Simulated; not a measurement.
**Property card for two-dimensional Ge**

Ge:
```
CELL_PARAMETERS angstrom
      2.71829     0.00000     0.00000
     -1.35914     2.35411     0.00000
      0.00000     0.00000    26.00000
ATOMIC_POSITIONS crystal
  Ge 0.00000 0.00000 0.50000
```
Free-standing layer in the xy plane with vacuum along z and no interaction between images.

Method: DFT-r²SCAN+D4 with PAW potentials. Lattice and atoms are relaxed at this level; other levels are named.

**Structure**

In-plane lattice: a = 2.718 Å
Distance between the outermost nuclei: 0.00 Å

**Electronic structure**

Electronic character: metallic
Work function: 4.59 eV
Gap with spin–orbit coupling: none

Space group P6/mmm (flat triangular-type). The layer was typed in or built on a layer type; whether it exists free-standing was not checked. It is flat by the symmetry kept. Symmetry was held in the r²SCAN+D4 relaxation; its stability against distortions is not shown here. Spin–orbit coupling is left out wherever it is not named.

Potentials: the later of the program's two PAW sets.
